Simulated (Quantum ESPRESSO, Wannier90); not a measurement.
Wannierisation of Rb2S (anti-fluorite)

Cell from Materials Project (mp-8041), symmetrised, no further relaxation. COD (Crystallography Open Database) has the formula in 2 space groups, this one among them (matched by group alone). Method: PBEsol plane waves in Quantum ESPRESSO 7.5 (PseudoDojo norm-conserving files, 42 Ry, no spin polarisation, no spin-orbit coupling), Bloch states on a 8×8×8 mesh through Γ, Wannier90 4.0.1. Density: 8×8×8 mesh, Gaussian smearing 0.01 Ry.

```
begin unit_cell_cart
ang
    0.0000000000    3.8886600000    3.8886600000
    3.8886600000    0.0000000000    3.8886600000
    3.8886600000    3.8886600000    0.0000000000
end unit_cell_cart
mp_grid = 8 8 8
```

Problem. Which shells of neighbouring k-points and which b-vectors and weights does Wannier90 pick for this cell and mesh?

Solution. 
```
 *---------------------------------- K-MESH ----------------------------------*
 +----------------------------------------------------------------------------+
 |                    Distance to Nearest-Neighbour Shells                    |
 |                    ------------------------------------                    |
 |          Shell             Distance (Ang^-1)          Multiplicity         |
 |          -----             -----------------          ------------         |
 |             1                   0.174912                      8            |
 |             2                   0.201971                      6            |
 |             3                   0.285631                     12            |
 |             4                   0.334932                     24            |
 |             5                   0.349825                      8            |
 |             6                   0.403943                      6            |
 |             7                   0.440186                     24            |
 |             8                   0.451622                     24            |
       ... (lines left out)
 +----------------------------------------------------------------------------+
 | The b-vectors are chosen automatically                                     |
 | The following shells are used:                       1                     |
 +----------------------------------------------------------------------------+
 |                        Shell   # Nearest-Neighbours                        |
 |                        -----   --------------------                        |
 |                          1               8                                 |
 +----------------------------------------------------------------------------+
 | Completeness relation is fully satisfied [Eq. (B1), PRB 56, 12847 (1997)]  |
 +----------------------------------------------------------------------------+
 |                  b_k Vectors (Ang^-1) and Weights (Ang^2)                  |
 |                  ----------------------------------------                  |
 |            No.         b_k(x)      b_k(y)      b_k(z)        w_b           |
 |            ---        --------------------------------     --------        |
 |             1         0.100986    0.100986   -0.100986    12.257169        |
 |             2         0.100986   -0.100986    0.100986    12.257169        |
 |             3        -0.100986    0.100986    0.100986    12.257169        |
 |             4         0.100986    0.100986    0.100986    12.257169        |
 |             5        -0.100986   -0.100986    0.100986    12.257169        |
 |             6        -0.100986    0.100986   -0.100986    12.257169        |
 |             7         0.100986   -0.100986   -0.100986    12.257169        |
 |             8        -0.100986   -0.100986   -0.100986    12.257169        |
```
